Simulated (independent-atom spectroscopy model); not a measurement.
Model calculation of the refractive index n = 1 − δ + i β from Henke atomic scattering factors, independent atoms; the tables cover 30 eV to 30 keV.

The intended calculation: Gd₃YO₆, density 6.875 g/cm³, photon energy 9251.7 eV.

Q: This was typed. What does the program do?

```yaml
formula: Gd3YO6
density: 6.875   # g/cm3
photon_energy: 12   # eV
```

A: It refuses the input: photon energy outside the tables. The typed 12 eV is below 30 eV. The sound input gives δ = 1.362e-05 and β = 1.934e-06.
